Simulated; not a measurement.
A starting guess for TaNO:

```
CELL_PARAMETERS angstrom
      4.91790     0.00000     0.00000
      0.00000     4.94534     0.00000
      0.00000     0.00000     5.12887
ATOMIC_POSITIONS crystal
  Ta 0.26748 0.24144 0.03301
  Ta 0.73252 0.74144 0.96699
  Ta 0.26748 0.74144 0.46699
  Ta 0.73252 0.24144 0.53301
  N  0.07135 0.37927 0.36787
  N  0.92865 0.87927 0.63213
  O  0.07135 0.87927 0.13213
  O  0.92865 0.37927 0.86787
  N  0.46012 0.49229 0.73395
  N  0.53988 0.99229 0.26605
  O  0.46012 0.99229 0.76605
  O  0.53988 0.49229 0.23395
```

Question: What pressure and largest force component does r²SCAN in a plane-wave PAW code find here?

Answer: 0.5 GPa and 1.40 eV/Å.

Question: Cell and atoms are relaxed under the start's symmetry. What changes?

Answer: The volume grows by 0.1 % and the energy changes by -34 meV/atom; space group P2_1. Structure at the end of this first relaxation, on a coarse k-mesh:
```
CELL_PARAMETERS angstrom
      4.88207     0.00000     0.04550
      0.00000     4.97146     0.00000
      0.04745     0.00000     5.14598
ATOMIC_POSITIONS crystal
  Ta 0.27769 0.25399 0.04722
  Ta 0.72231 0.75399 0.95278
  Ta 0.26059 0.74500 0.47056
  Ta 0.73941 0.24500 0.52944
  N  0.07381 0.37830 0.36613
  N  0.92619 0.87830 0.63387
  O  0.07193 0.86289 0.12471
  O  0.92807 0.36289 0.87529
  N  0.46112 0.49363 0.73710
  N  0.53888 0.99363 0.26290
  O  0.44519 0.99219 0.77016
  O  0.55481 0.49219 0.22984
```

The start of the workflow was typed in or built on a structure type; neither database checked (COD, Materials Project) lists it. COD files the formula under space group No. 12, 14, 191, so this cell is another polymorph or a model. Whether it is the stable phase at ambient conditions was not checked. The r²SCAN relaxation kept the symmetry of its start; its stability against distortions is not shown here. No spin polarisation was allowed. Spin–orbit coupling is left out wherever it is not named.

Potentials: the earlier of the program's two PAW sets. The files were generated under PBE; for other functionals the program regenerates the frozen cores, and for LDA and PBEsol the local potential too.
